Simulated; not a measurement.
ZrMo (CsCl type), relaxed with PBE (plane waves, PAW): a = b = c = 3.341 Å, α = β = γ = 90.00°.

```
Property              Result
--------------------  ------
ΔH_f (eV/atom)          0.07
B₀ by P(V) fit (GPa)     150
```

The same phase is relaxed and computed with PBEsol in the same code. What are the cell and these values now?

a = b = c = 3.2999 Å, α = β = γ = 90.00°.

- ΔH_f (eV/atom): 0.07
- B₀ by P(V) fit (GPa): 161

Typed or built starts, not in the databases checked: ZrMo, CsCl type. All cells were relaxed under the symmetry of their starts (and spin orders); stability against distortions was not tested throughout. Named crystals with no word on spin ran without spin polarisation. Spin–orbit coupling is left out wherever it is not named.

Potentials: the earlier of the program's two PAW sets. The files were generated under PBE; for other functionals the program regenerates the frozen cores, and for LDA and PBEsol the local potential too.

The program is a plane-wave DFT code.

Formation energies count from the lowest solids of the elements computed at the same level, not from gases.
